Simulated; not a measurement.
InPd3N (anti-perovskite, Pm-3m) at seven volumes, r²SCAN in a plane-wave PAW code, scaled uniformly. One row is withheld.

| V (Å³/atom) | P (GPa) |
|---|---|
| 13.287 | 20.70 |
| 13.725 | 12.49 |
| 14.163 | ? |
| 14.601 | 0.00 |
| 15.040 | -4.71 |
| 15.478 | -8.61 |
| 15.916 | -11.83 |

Fit the shown pressures and predict the withheld one.

Third-order Birch–Murnaghan: P = (3/2)B₀(x^(7/2) − x^(5/2))[1 + (3/4)(B′ − 4)(x − 1)] with x = (V₀/V)^(2/3). Least squares on the six rows gives V₀ = 14.601 Å³/atom, B₀ = 171.7 GPa, B′ = 5.20. At V = 14.163, x = 1.0205 and P = 5.66 GPa. The run itself gave 5.67 GPa.

The start of the workflow was typed in or built on a structure type; neither database checked (COD, Materials Project) lists it. Whether it is the stable phase at ambient conditions was not checked. The cell was relaxed with r²SCAN under the symmetry of its start; whether a distortion lowers the energy is not shown. The run is not spin-polarised.

Potentials: the earlier of the program's two PAW sets. The files were generated under PBE; for other functionals the program regenerates the frozen cores, and for LDA and PBEsol the local potential too.
